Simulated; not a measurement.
Li$_{3}$Sb in space group Fm-3m (No. 225; Li on 4b, Li on 8c, Sb on 4a) at seven volumes, DFT-PBE with PAW potentials, scaled uniformly. One row is withheld.

```csv
V (Å³/atom),P (GPa)
15.979,3.68
16.506,2.27
17.033,1.05
17.560,0.01
18.087,-0.90
18.613,?
19.140,-2.36
```

Fit the shown pressures and predict the withheld one.

P = (3/2)B₀(x^(7/2) − x^(5/2))[1 + (3/4)(B′ − 4)(x − 1)] with x = (V₀/V)^(2/3). Least squares on the six rows gives V₀ = 17.563 Å³/atom, B₀ = 32.4 GPa, B′ = 3.87. At V = 18.613, x = 0.9620 and P = -1.68 GPa. The run itself gave -1.69 GPa.

The first step of the workflow began from a Materials Project structure, measured or hypothetical; the Crystallography Open Database files this formula in space group No. 225, but the cells were not matched. Its standing as an ambient phase is unchecked. The cell was relaxed with PBE under the symmetry of its start; whether a distortion lowers the energy is not shown. Scalar-relativistic: spin–orbit coupling is off unless named, which matters more the heavier the elements.

Potentials: the later of the program's two PAW sets.
